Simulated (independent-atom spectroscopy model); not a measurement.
# Sr₂NbN₃: microprobe k-ratios

Material: Sr₂NbN₃, density 4.797 g/cm³ (from a DFT-relaxed cell). k-ratios are calculated against notional pure-element standards by Monte Carlo with 8000 tracks; absorption is included, secondary fluorescence is not, and H to Be give no line. Absorption of lines under 1 keV comes from tables that are poor there, so their k-ratios are uncertain by tens of per cent; lines near an edge of the matrix are ill-defined too.

Input settings:

```yaml
task: "epma"
elements: ["Sr", "Nb", "N"]
counts: [2, 1, 3]
density: 4.797   # g/cm^3
beam_energy: 5.0   # keV
take_off_angle: 40   # deg
```

Beam 5 keV at normal incidence, take-off angle 40°.

| line | mass share (%) | k-ratio | k / mass fraction | escaping fraction | mean depth (nm) |
| --- | --- | --- | --- | --- | --- |
| Sr Lα | 56.5 | 0.519 | 0.92 | 0.97 | 51 |
| Nb Lα | 30.0 | 0.265 | 0.88 | 0.94 | 46 |
| N Kα | 13.6 | 0.0934 | 0.69 | 0.44 | 66 |

Run: 0.28 s of CPU time on 1 thread of Intel(R) Xeon(R) Processor @ 2.60GHz (shared host), peak memory 0.87 GiB. The time includes the standards where they had not yet been cached.
